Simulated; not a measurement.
Input:

Input:
```yaml
crystal:
  lattice:
    - [12.7204191512, 0.0, 0.0]
    - [0.0, 7.4370581277, 0.0]
    - [0.0, 0.0, 5.9261580606]
  atoms:
    - { symbol: Mg, position: [0.0, 0.5, 0.0] }
    - { symbol: Mg, position: [0.5, 0.5, 0.5] }
    - { symbol: Mg, position: [0.5, 0.0, 0.5] }
    - { symbol: Mg, position: [0.0, 0.0, 0.0] }
    - { symbol: Mg, position: [0.7687801201, 0.75, 0.4922870104] }
    - { symbol: Mg, position: [0.2312198799, 0.25, 0.5077129896] }
    - { symbol: Mg, position: [0.7312198799, 0.25, 0.9922870104] }
    - { symbol: Mg, position: [0.2687801201, 0.75, 0.0077129896] }
    - { symbol: Si, position: [0.5895070208, 0.75, 0.9058235182] }
    - { symbol: Si, position: [0.4104929792, 0.25, 0.0941764818] }
    - { symbol: Si, position: [0.9104929792, 0.25, 0.4058235182] }
    - { symbol: Si, position: [0.0895070208, 0.75, 0.5941764818] }
    - { symbol: S, position: [0.592287559, 0.75, 0.2610466795] }
    - { symbol: S, position: [0.407712441, 0.25, 0.7389533205] }
    - { symbol: S, position: [0.907712441, 0.25, 0.7610466795] }
    - { symbol: S, position: [0.092287559, 0.75, 0.2389533205] }
    - { symbol: S, position: [0.4349964866, 0.75, 0.7611281071] }
    - { symbol: S, position: [0.5650035134, 0.25, 0.2388718929] }
    - { symbol: S, position: [0.0650035134, 0.25, 0.2611281071] }
    - { symbol: S, position: [0.9349964866, 0.75, 0.7388718929] }
    - { symbol: S, position: [0.6661748603, 0.5243558913, 0.7531817114] }
    - { symbol: S, position: [0.3338251397, 0.4756441087, 0.2468182886] }
    - { symbol: S, position: [0.8338251397, 0.4756441087, 0.2531817114] }
    - { symbol: S, position: [0.1661748603, 0.5243558913, 0.7468182886] }
    - { symbol: S, position: [0.1661748603, 0.9756441087, 0.7468182886] }
    - { symbol: S, position: [0.8338251397, 0.0243558913, 0.2531817114] }
    - { symbol: S, position: [0.3338251397, 0.0243558913, 0.2468182886] }
    - { symbol: S, position: [0.6661748603, 0.9756441087, 0.7531817114] }
kpoints:
  mp_grid: { grid: [3, 4, 5] }
hamiltonian:
  xc: r2scan
  pseudopotentials: { kind: paw }
scf:
  occupations: { method: gaussian, width: 0.01 }
relax:
  f_tol: 0.01
  max_steps: 60
  cell: { stress_tol: 0.008 }
output: { eigenvalues: true }
```

Output (shortened):

```
Pseudopotential: Mg, paw, valence charge 10
Pseudopotential: Si, paw, valence charge 4
Pseudopotential: S, paw, valence charge 6
Functional definition: r2SCAN
Crystal: 28 atoms, lattice volume = 560.629 Å³
Basis set: ecut = 500 eV, 14261 PW (Γ), exchange–correlation on 384×240×180 points (64 copies of the dense FFT grid, shifted against one another)
Bands: 124, of which v1, the nominal top of the filled ones, is band 96 counted from 1 (95 counted from 0)
Symmetry: 8 space group operations
Space group: Pnma (ITA 62), of the structure as read, at distance tolerance 8.2e-5 Å
k-points: 18 of 60
SCF 1 converged in 7 iterations: F = -32497.744825 eV  dr2 = 4.08e-8
relax step   1: F+E_penalty+E_count = -32497.74482461 eV  Δ(F+E_penalty+E_count) = +0.000e0 eV  max|allowed force component| = 7.251e-3 eV/Å  Δτ_max = 0.0000 Å  P = -0.004 GPa  Ω = 560.629 Å³  (7 SCF iters, dr2 threshold 1.00e-7 eV, accepted)
Crystal: 28 atoms, lattice volume = 560.547 Å³
Basis set: ecut = 500 eV, 14253 PW (Γ), exchange–correlation on 384×240×180 points (64 copies of the dense FFT grid, shifted against one another)
SCF 2 converged in 5 iterations: F = -32497.744856 eV  dr2 = 2.58e-10
relax step   2: F+E_penalty+E_count = -32497.74485583 eV  Δ(F+E_penalty+E_count) = -3.122e-5 eV  max|allowed force component| = 3.871e-3 eV/Å  Δτ_max = 0.0010 Å  P =  0.000 GPa  Ω = 560.547 Å³  energy of the carried Pulay correction = +1.098e-5 eV  (5 SCF …
Crystal: 28 atoms, lattice volume = 560.536 Å³
Basis set: ecut = 500 eV, 14245 PW (Γ), exchange–correlation on 384×240×180 points (64 copies of the dense FFT grid, shifted against one another)
SCF 3 converged in 5 iterations: F = -32497.744866 eV  dr2 = 9.20e-11
relax step   3: F+E_penalty+E_count = -32497.74486587 eV  Δ(F+E_penalty+E_count) = -1.004e-5 eV  max|allowed force component| = 8.630e-4 eV/Å  Δτ_max = 0.0007 Å  P = +0.002 GPa  Ω = 560.536 Å³  energy of the carried Pulay correction = +1.250e-5 eV  (5 SCF …
Crystal: 28 atoms, lattice volume = 560.536 Å³
SCF 4 converged in 7 iterations: F = -32497.744852 eV  dr2 = 5.23e-12
relax step   4: F+E_penalty+E_count = -32497.74485229 eV  Δ(F+E_penalty+E_count) = +1.359e-5 eV  max|allowed force component| = 8.638e-4 eV/Å  Δτ_max = 0.0000 Å  P = +0.002 GPa  Ω = 560.536 Å³  stress off target by 2.96e-3 GPa  SCF on the basis re-selected at …
SCF converged after 7 iterations
Free energy (F): -32497.744852 eV
Harris-Foulkes:  -32497.744852 eV  (|F-HF|=0.00e0)
Internal energy: -32497.744852 eV  (E = F + TS)
E sigma→0 (E₀):  -32497.744852 eV
Fermi energy:    6.371435 eV
--- Per-component energies (eV) ---
  E_band       = -3037.891308
  E_kinetic    = 2506.030943
  E_local      = -16183.371900  (includes V_loc(G=0)·N_el)
  E_nonlocal   = 1308.833658
  E_hartree    = 5862.941488
  E_xc         = -1908.228835
  E_vxc        = -2051.112908  (∫ρ·V_xc dr)
  E_paw        = -14203.739908  (= ΣΔE_a)
  E_vpaw       = -445.413738  (= ΣTr[D̂ρ^β])
  E_aug_tail   = 0.000017  (compensation charges beyond the density's cutoff)
  E_vtau       = 101.259653  (kinetic-family band-sum trace: ∫τ·v_τ [+ j·A + Jᵃ·Aᵃ] dr)
  E_ewald      = -9877.938649
  E_core_change = -2.271665  (= ΣΔE_core)
  E_smearing   =  0.000000  (= −TS)
  E_closure    = 0.000000  (closes the sum)
  Σ components = -32497.744852   (vs F -32497.744852, Δ=0.00e0)
--- Forces (eV/Å), atoms counted from 1 ---
  atom   1  Mg     0.00000000     0.00000000     0.00000000
  atom   2  Mg     0.00000000     0.00000000     0.00000000
  atom   3  Mg     0.00000000     0.00000000     0.00000000
  atom   4  Mg     0.00000000     0.00000000     0.00000000
  atom   5  Mg     0.00083810     0.00000000     0.00042820
  atom   6  Mg    -0.00083810     0.00000000    -0.00042820
  atom   7  Mg    -0.00083810     0.00000000     0.00042820
  atom   8  Mg     0.00083810     0.00000000    -0.00042820
  atom   9  Si     0.00075428     0.00000000     0.00039481
  atom  10  Si    -0.00075428     0.00000000    -0.00039481
  atom  11  Si    -0.00075428     0.00000000     0.00039481
  atom  12  Si     0.00075428     0.00000000    -0.00039481
  atom  13  S     -0.00025079     0.00000000    -0.00086377
  atom  14  S      0.00025079     0.00000000     0.00086377
  atom  15  S      0.00025079     0.00000000    -0.00086377
  atom  16  S     -0.00025079     0.00000000     0.00086377
  atom  17  S     -0.00054769     0.00000000     0.00015935
  atom  18  S      0.00054769     0.00000000    -0.00015935
  atom  19  S      0.00054769     0.00000000     0.00015935
  atom  20  S     -0.00054769     0.00000000    -0.00015935
  atom  21  S      0.00030017     0.00013445     0.00008809
  atom  22  S     -0.00030017    -0.00013445    -0.00008809
  atom  23  S     -0.00030017    -0.00013445     0.00008809
  atom  24  S      0.00030017     0.00013445    -0.00008809
  atom  25  S      0.00030017    -0.00013445    -0.00008809
  atom  26  S     -0.00030017     0.00013445     0.00008809
  atom  27  S     -0.00030017     0.00013445    -0.00008809
  atom  28  S      0.00030017    -0.00013445     0.00008809
  max |Σ_I F_I| component: 1.19e-18 eV/Å
--- Stress (GPa, compression-positive) ---
        0.002960       0.000000       0.000000
        0.000000       0.002340       0.000000
        0.000000       0.000000       0.001303
  P = ⅓ Tr σ = 0.0022 GPa (0.022 kbar)
--- Band table (eV; the first three rows and the last of 18) ---
  k-point 0: bands = ["-72.9531", "-72.9531", "-72.9531", "-72.9531", "-72.6677", "-72.6677", "-72.6676", "-72.6676", "-38.0645", "-38.0645", "-38.0644", "-38.0644", "-38.0526", "-38.0526", "-38.0526", "-38.0526", "-38.0409", "-38.0409", "-38.0407", …
  k-point 1: bands = ["-72.9531", "-72.9531", "-72.9531", "-72.9531", "-72.6677", "-72.6677", "-72.6676", "-72.6676", "-38.0645", "-38.0645", "-38.0644", "-38.0644", "-38.0526", "-38.0526", "-38.0526", "-38.0526", "-38.0409", "-38.0409", "-38.0407", …
  k-point 2: bands = ["-72.9531", "-72.9531", "-72.9531", "-72.9531", "-72.6677", "-72.6677", "-72.6676", "-72.6676", "-38.0645", "-38.0645", "-38.0644", "-38.0644", "-38.0526", "-38.0526", "-38.0526", "-38.0526", "-38.0408", "-38.0408", "-38.0408", …
  k-point 17: bands = ["-72.9531", "-72.9531", "-72.9531", "-72.9531", "-72.6676", "-72.6676", "-72.6676", "-72.6676", "-38.0645", "-38.0645", "-38.0645", "-38.0645", "-38.0526", "-38.0526", "-38.0526", "-38.0526", "-38.0408", "-38.0408", "-38.0408", …
--- Relaxed structure (3 steps of the walk, 3 accepted, 1 SCFs on fresh bases) ---
  F+E_penalty+E_count = -32497.74485229 eV   max|allowed force component| = 8.638e-4 eV/Å   (the final SCF, on the basis selected at the relaxed cell)
  cell:  # Å, volume = 560.5362 Å³
    - [12.72112976414666, 0.0, 0.0]
    - [0.0, 7.435496923386139, 0.0]
    - [0.0, 0.0, 5.92608630874967]
  atoms:
    - { symbol: Mg, position: [0.0, 0.5000000000000001, 0.0] }
    - { symbol: Mg, position: [0.5, 0.5000000000000001, 0.5000000000000001] }
    - { symbol: Mg, position: [0.5, 0.0, 0.5000000000000001] }
    - { symbol: Mg, position: [0.0, 0.0, 0.0] }
    - { symbol: Mg, position: [0.7687926541290759, 0.7500000000000002, 0.4925711631212906] }
    - { symbol: Mg, position: [0.23120734587092406, 0.25000000000000006, 0.5074288368787095] }
    - { symbol: Mg, position: [0.7312073458709241, 0.25000000000000006, 0.9925711631212907] }
    - { symbol: Mg, position: [0.268792654129076, 0.7500000000000002, 0.007428836878709452] }
    - { symbol: Si, position: [0.589508876968629, 0.7500000000000002, 0.9059145077741083] }
    - { symbol: Si, position: [0.4104911230313711, 0.25000000000000006, 0.09408549222589183] }
    - { symbol: Si, position: [0.9104911230313711, 0.25000000000000006, 0.40591450777410826] }
    - { symbol: Si, position: [0.08950887696862898, 0.7500000000000002, 0.5940854922258919] }
    - { symbol: S, position: [0.5922748582005446, 0.7500000000000002, 0.26108047824758085] }
    - { symbol: S, position: [0.40772514179945546, 0.25000000000000006, 0.7389195217524192] }
    - { symbol: S, position: [0.9077251417994557, 0.25000000000000006, 0.761080478247581] }
    - { symbol: S, position: [0.09227485820054454, 0.7500000000000002, 0.2389195217524192] }
    - { symbol: S, position: [0.4350024486960363, 0.7500000000000002, 0.76105460867413] }
    - { symbol: S, position: [0.5649975513039638, 0.25000000000000006, 0.2389453913258701] }
    - { symbol: S, position: [0.06499755130396377, 0.25000000000000006, 0.26105460867413] }
    - { symbol: S, position: [0.9350024486960363, 0.7500000000000002, 0.7389453913258701] }
    - { symbol: S, position: [0.6661632530490242, 0.5242850598048509, 0.7532620969462556] }
    - { symbol: S, position: [0.3338367469509759, 0.47571494019514937, 0.2467379030537446] }
    - { symbol: S, position: [0.833836746950976, 0.47571494019514937, 0.2532620969462555] }
    - { symbol: S, position: [0.16616325304902413, 0.5242850598048509, 0.7467379030537447] }
    - { symbol: S, position: [0.16616325304902413, 0.9757149401951495, 0.7467379030537447] }
    - { symbol: S, position: [0.833836746950976, 0.024285059804850673, 0.2532620969462555] }
    - { symbol: S, position: [0.3338367469509759, 0.024285059804850673, 0.2467379030537446] }
    - { symbol: S, position: [0.6661632530490242, 0.9757149401951495, 0.7532620969462556] }
```

Cost: about 10 core-minutes (a rough figure) on shared cores.

The first step of the workflow began from a Materials Project structure, measured or hypothetical; the Crystallography Open Database copy checked does not list it. Its standing as an ambient phase is unchecked. The r²SCAN relaxation kept the symmetry of its start; whether a distortion lowers the energy is not shown.

Potentials: the later of the program's two PAW sets.

The program is a plane-wave DFT code.
